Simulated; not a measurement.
An input:

Input:
```yaml
crystal:
  lattice:
    - [2.8310080037, 0.0, 0.0]
    - [-1.4155040018, 2.4517248495, 0.0]
    - [0.0, 0.0, 2.8061896858]
  atoms:
    - { symbol: Mo, position: [0.0, 0.0, 0.0] }
    - { symbol: N, position: [0.6666666667, 0.3333333333, 0.5] }
kpoints:
  mp_grid: { grid: [17, 17, 14] }
  band_path:
    path:
      - [[0.0, 0.0, 0.0], [0.5, 0.0, 0.0], [0.3333333333, 0.3333333333, 0.0], [0.0, 0.0, 0.0], [0.0, 0.0, 0.5], [0.5, 0.0, 0.5], [0.3333333333, 0.3333333333, 0.5], [0.0, 0.0, 0.5]]  # Γ-M-K-Γ-A-L-H-A
      - [[0.5, 0.0, 0.5], [0.5, 0.0, 0.0]]  # L-M
      - [[0.3333333333, 0.3333333333, 0.5], [0.3333333333, 0.3333333333, 0.0]]  # H-K
    npoints: 12
basis: { xc_grid: 2 }
hamiltonian:
  xc: lda
  pseudopotentials: { kind: paw }
scf:
  n_extra_bands: 8
  convergence: { dr2_threshold: 0.0000000001 }
  occupations: { method: gaussian, width: 0.05 }
checkpoint: { write: metal.run }
output:
  forces: true
  stress: true
  eigenvalues: true
  cutoff_correction: 700 eV
  dos:
    e_range: [-15.0, 12.0]
    de: 0.05
    nscf_kmesh: { grid: [25, 25, 22] }
    projected: { site_lists: { cell: [Mo, N] } }
```

Task: How many symmetry operations and irreducible k-points will the run report?

Result: 12 operations, 264 of 4046 k-points.

Task: With a cutoff of 420 eV, how many plane waves at Γ?

Result: 405.

It took about 40 core-seconds (a rough figure) on shared server cores.

Space group P-6m2. The workflow started from a Materials Project entry (that database holds measured and hypothetical structures alike); the Crystallography Open Database copy checked does not list it. COD files the formula under space group No. 186, so this cell is another polymorph or a model. Whether it is the stable phase at ambient conditions was not checked. Symmetry was held in the LDA relaxation; of distortions, only those at the zone centre were tested. The run is not spin-polarised. With an odd number of electrons in the cell and no spin polarisation, the count alone makes it a metal.

Potentials: the later of the program's two PAW sets.

The program is a plane-wave DFT code.
